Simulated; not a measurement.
Consider the following.

In₂Pt:
```xyz
3
Lattice="0.0000 3.2392 3.2392 3.2392 0.0000 3.2392 3.2392 3.2392 0.0000" Properties=species:S:1:pos:R:3 pbc="T T T"
Pt     0.0000     0.0000     0.0000
In     1.6196     1.6196     1.6196
In     4.8588     4.8588     4.8588
```

This is the PBE-relaxed structure.

### Question
All from PBE (plane waves, PAW), unless another level is named. Give the density of states at the Fermi level.

### Answer
0.41 states/eV per atom (mean over ±0.08 eV).

### Question
Next, the formation energy from the elements (no fitted shifts)?

### Answer
-0.47 eV/atom.

Space group Fm-3m (fluorite or antifluorite type). The workflow started from an entry of the Crystallography Open Database (COD). Its standing as an ambient phase is unchecked. The cell was relaxed with PBE under the symmetry of its start; its stability against distortions is not shown here. The run is not spin-polarised. The references are the lowest solids computed at this level, not always the standard phases. Scalar-relativistic: spin–orbit coupling is off unless named, which matters more the heavier the elements.

Potentials: the later of the program's two PAW sets.
